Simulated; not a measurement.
An input:

Input:
```yaml
crystal:
  lattice:
    - [2.8272243476, 0.0, 0.0]
    - [0.0, 2.839049037, 0.0]
    - [0.0, 0.0, 3.808886907]
  atoms:
    - { symbol: Nb, position: [0.0, 0.0, 0.0] }
    - { symbol: O, position: [0.0, 0.0, 0.5] }
kpoints:
  mp_grid: { grid: [14, 14, 11] }
  band_path:
    path:
      - [[0.0, 0.0, 0.0], [0.5, 0.0, 0.0], [0.5, 0.5, 0.0], [0.0, 0.5, 0.0], [0.0, 0.0, 0.0], [0.0, 0.0, 0.5], [0.5, 0.0, 0.5], [0.5, 0.5, 0.5], [0.0, 0.5, 0.5], [0.0, 0.0, 0.5]]  # Γ-X-S-Y-Γ-Z-U-R-T-Z
      - [[0.5, 0.0, 0.0], [0.5, 0.0, 0.5]]  # X-U
      - [[0.0, 0.5, 0.0], [0.0, 0.5, 0.5]]  # Y-T
      - [[0.5, 0.5, 0.0], [0.5, 0.5, 0.5]]  # S-R
    npoints: 9
basis: { xc_grid: 2 }
hamiltonian:
  xc: lda
  pseudopotentials: { kind: paw }
scf:
  n_extra_bands: 8
  convergence: { dr2_threshold: 0.0000000001 }
  occupations: { method: gaussian, width: 0.05 }
checkpoint: { write: metal.run }
output:
  forces: true
  stress: true
  eigenvalues: true
  cutoff_correction: 700 eV
  dos:
    e_range: [-15.0, 12.0]
    de: 0.05
    nscf_kmesh: { grid: [22, 22, 16] }
    projected: { site_lists: { cell: [Nb, O] } }
```

Question: How many symmetry operations and irreducible k-points will the run report?

Answer: 8 operations, 384 of 2156 k-points.

Question: With a cutoff of 420 eV, how many plane waves at Γ?

Answer: 617.

It took roughly 60 core-seconds on shared server cores.

Space group Pmmm. The workflow started from an entry of the Crystallography Open Database (COD), which files this formula under 3 space groups. The relaxed cell is hypothetical: NbO at ambient conditions is cubic. The cell keeps a stress of up to 0.2 GPa. The cell was relaxed with LDA under the symmetry of its start; of distortions, only those at the zone centre were tested. The run is not spin-polarised. The volume moved by -65 % from the start of the relaxation. The volume fell by over 15 % from the filed cell, which may lack light atoms or belong to other conditions. With an odd number of electrons in the cell and no spin polarisation, the count alone makes it a metal.

Potentials: the later of the program's two PAW sets.

The program is a plane-wave DFT code.
